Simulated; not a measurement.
In plane-wave PAW PBE, Fe$_{3}$PdN in the anti-perovskite structure (Pm-3m) relaxes to a = 3.854 Å. Pd has 12 nearest neighbours from 2.73 Å (cuboctahedral); N has 6 nearest neighbours from 1.93 Å (octahedral). Against the elements it lies at -0.11 eV/atom, with no fitted shifts.

Electronic character: metallic (no gap). The magnetic state found is ferromagnetic. The net moment is 1.64 μB per atom.

The workflow started from a Materials Project entry (that database holds measured and hypothetical structures alike); the Crystallography Open Database copy checked does not list it. Its standing as an ambient phase is unchecked. Symmetry was held in the PBE relaxation; whether a distortion lowers the energy is not shown. Magnetic state: ferromagnetic, chosen from 4 collinear starts compared on coarse meshes (ties went to the first, and starts can fall back to one state), not a proven ground state. No Hubbard U is applied. The references are the lowest solids computed at this level, not always the standard phases (solids in place of the gases). Spin–orbit coupling is left out wherever it is not named.

Potentials: the later of the program's two PAW sets.
